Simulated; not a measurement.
## CaClF: symmetry broken, then relaxed

The calculation used an electronic-structure code, DFT PBE, scalar-relativistic, plane waves, PAW. Cutoff 420 eV, Γ-centred 6×6×4 k-points, Gaussian smearing of 0.05 eV. No spin polarisation. Energies are free energies at this smearing, counted from the undisturbed cell; pressure is positive in compression.

The undisturbed cell (relaxed at this level; it needn't be the usual structure):

```
CELL_PARAMETERS angstrom
3.90740 0.00000 0.00000
0.00000 3.90740 0.00000
0.00000 0.00000 6.95721
ATOMIC_POSITIONS crystal
Ca 0.50000 0.00000 0.19304
Ca 0.00000 0.50000 0.80696
Cl 0.50000 0.00000 0.64581
Cl 0.00000 0.50000 0.35419
F 0.00000 0.00000 0.00000
F 0.50000 0.50000 0.00000
```

The atoms are displaced (Å, in the unstrained cell):

```csv
atom,ux,uy,uz
Ca1,-0.016,0.010,-0.011
Ca2,0.043,0.004,0.037
Cl3,-0.006,0.004,0.019
Cl4,-0.008,-0.034,-0.022
F5,-0.005,0.004,-0.017
F6,-0.007,0.011,-0.006
```

The cell is strained by (-0.0556, 0.0650, -0.0133, 0.0445, -0.0515, 0.0835) (xx, yy, zz, yz, xz, xy; engineering shear). The atoms are then relaxed in that fixed cell.

Problem. How much of the energy do the atoms recover?

Solution. The disturbance cost 57.1 meV/atom, and 44.9 meV/atom remain in the strained cell. The final space group reads P-1 (tolerance 0.05 Å).

Final structure:

```
Ca Cl F
1.0
     3.69027    0.16306   -0.10071
     0.16306    4.16142    0.08700
    -0.17931    0.15490    6.86475
Ca Cl F
2 2 2
Direct
  0.51502 0.00837 0.19870
  0.98503 0.49184 0.80132
  0.49758 0.99800 0.64256
  0.00228 0.50196 0.35744
  0.00369 0.00568 0.00635
  0.49639 0.49416 0.99363
```

The relaxation, step by step (energy from the first step):

```csv
step,ΔE (meV/atom),largest force component (eV/Å),pressure (GPa)
1,0.0,0.560,n/a
2,-8.8,0.361,n/a
3,-12.1,0.038,n/a
4,-12.2,0.010,n/a
```

Cost: 3 runs of about 3.4 core-minutes in all, on Intel Xeon Processor @ 2.50GHz (Skylake/Cascade Lake) (shared hosts).